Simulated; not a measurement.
Here is the system:

Si$_{3}$Ge:
```
Si3Ge
1.0
    3.88113     0.00000     0.00000
    0.00000     3.88113     0.00000
    0.00000     0.00000     5.47823
Si Ge
3 1
Direct
  0.50000   0.00000   0.75517
  0.00000   0.00000   0.00000
  0.00000   0.50000   0.24483
  0.50000   0.50000   0.50000
```

This is the PBEsol-relaxed structure. Cartesian axes are those of the cell as given.

Problem. All from the unnamed program at the PBEsol level (PAW), unless another level is named. Predict the Debye temperature from the elastic constants.

Solution. 521 K.

Problem. Next, the highest zone-centre frequency (without LO–TO term)?

Solution. 487 cm⁻¹.

Problem. Give the elastic constants (relaxed ions, GPa).

Solution. C11 = 175, C12 = 30.9, C13 = 57.7, C33 = 146, C44 = 71.2, C66 = 45.0.

Space group P-4m2. The start of the workflow was typed in or built on a structure type; neither database checked (COD, Materials Project) lists it. Whether it is the stable phase at ambient conditions was not checked. The cell was relaxed with PBEsol under the symmetry of its start; of distortions, only those at the zone centre were tested.

Potentials: the earlier of the program's two PAW sets. The files were generated under PBE; for other functionals the program regenerates the frozen cores, and for LDA and PBEsol the local potential too.
